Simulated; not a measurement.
### Question
Name crystals whose computed values (the unnamed program at the PBE level (PAW)) fall in these windows: B₀ by P(V) fit (GPa) 170 to 240; electron conductivity mass (mₑ) 0.91 to 1.2; gap (eV) 0.18 to 0.26.

### Answer


```
crystal                           B₀ by P(V) fit (GPa)  electron conductivity mass (mₑ)  gap (eV)
--------------------------------  --------------------  -------------------------------  --------
SiRu, P2_13 (Si on 4a, Ru on 4a)                   206                              1.0      0.22
```
Others may fit too.

The cell was relaxed under the symmetry of its start. Rows with no word on spin ran without spin polarisation. Spin–orbit coupling is left out wherever it is not named.

Potentials: the later of the program's two PAW sets.
